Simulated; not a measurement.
Mg₃SnO (anti-perovskite), relaxed with PBE (plane waves, PAW): a = 4.392 Å, b = 4.392 Å, c = 4.392 Å, α = 90.00°, β = 90.00°, γ = 90.00°.

| Property | Result |
|---|---|
| ΔH_f (eV/atom) | -1.02 |
| B₀ by P(V) fit (GPa) | 70.4 |

**Question.** The same phase is relaxed and computed with r²SCAN in the same code. What are the cell and these values now?

**Answer.** a = b = c = 4.3476 Å, α = β = γ = 90.00°.

- ΔH_f (eV/atom) = -1.13
- B₀ by P(V) fit (GPa) = 78.4

Typed or built starts, not in the databases checked: Mg3SnO, anti-perovskite. All cells were relaxed under the symmetry of their starts (and spin orders); stability against distortions was not tested throughout. Scalar-relativistic: spin–orbit coupling is off unless named, which matters more the heavier the elements.

Potentials: the earlier of the program's two PAW sets.

The program is a plane-wave DFT code.

Formation energies count from the lowest solids of the elements computed at the same level, not from gases.
